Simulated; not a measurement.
## ZrSi2 (C49 type, space group Cmcm): map of one atom of the cell

Starting cell, ZrSi2 (C49 type, space group Cmcm):

```
ZrSi2
1.0
    1.85222    -7.39608     0.00000
    1.85222     7.39608     0.00000
    0.00000     0.00000     3.67894
Si Zr
4 2
Cartesian
  1.85222  -6.60976   2.75920
  1.85222   6.60976   0.91973
  1.85222   3.70120   2.75920
  1.85222  -3.70120   0.91973
  1.85222  -1.55869   2.75920
  1.85222   1.55869   0.91973
```

Two-dimensional scan of atom 4 (Si, nearest neighbour Si at 2.610 Å; its periodic images, 3.7 Å or more away, move with it): u runs along (0.707, 0.707, 0.000), v along (0.000, 0.000, 1.000) (Cartesian). Cell and other atoms are fixed.

Computed with PBE (plane waves to 420 eV, PAW, scalar-relativistic). k mesh 10×10×10 (Γ-centred), Fermi-Dirac smearing 0.05 eV. E stands for the smeared free energy. Stress and pressure are positive under compression. With partly filled bands, energies and forces of such displacements shift with the k mesh and the smearing. Relaxed ZrSi2 has the space group of a phase filed in the COD or a table of measured cells, and wasn't matched to it further. ZrSi2 is run without spin polarisation. ZrSi2 was relaxed with its symmetry unable to fall. ΔE is measured from the undisplaced structure. Axes are in Å.

ΔE (eV/cell), with u across and v down:

```csv
v \ u,-0.390,-0.260,-0.130,0.000,0.130,0.260,0.390
-0.390,1.023,0.638,0.448,0.425,0.551,0.816,1.209
-0.260,0.781,0.412,0.223,0.181,0.266,0.464,0.765
-0.130,0.647,0.285,0.097,0.044,0.104,0.264,0.511
0.000,0.605,0.245,0.057,0.000,0.052,0.199,0.430
0.130,0.647,0.285,0.097,0.044,0.104,0.264,0.511
0.260,0.781,0.412,0.223,0.181,0.266,0.464,0.765
0.390,1.023,0.638,0.448,0.425,0.551,0.816,1.209
```

P (GPa), with u across and v down:

```
v \ u   -0.390  -0.260  -0.130  0.000  0.130  0.260  0.390
------  ------  ------  ------  -----  -----  -----  -----
-0.390     4.9     3.4     2.7    2.6    3.2    4.2    5.7
-0.260     3.7     2.2     1.3    1.2    1.6    2.4    3.7
-0.130     3.0     1.4     0.5    0.3    0.6    1.3    2.4
0.000      2.7     1.1     0.3    0.0    0.3    0.9    2.0
0.130      3.0     1.4     0.5    0.3    0.6    1.3    2.4
0.260      3.7     2.2     1.3    1.2    1.6    2.4    3.7
0.390      4.9     3.4     2.7    2.6    3.2    4.2    5.7
```

Derived quantities:

```
Quantity                                                                                                                                    Result
-----------------------------------------------------------------------------  -------------------------------------------------------------------
Principal force constants in the plane (five-point differences of the forces)                                                    5.2 and 6.4 eV/Å²
Softest direction at the centre                                                                                                            along v
Centre of the map                                                                                                                        a minimum
Lowest place on the grid                                                                                     u = 0.000 Å, v = 0.000 Å (0 meV/cell)
Highest place on the grid, met at several equal points                         u = 0.390 Å, v = -0.390 Å; u = 0.390 Å, v = 0.390 Å (1209 meV/cell)
```

(A displaced cell: forces are minus the slopes of the energy, force constants its curvatures, and phonons follow from these.)
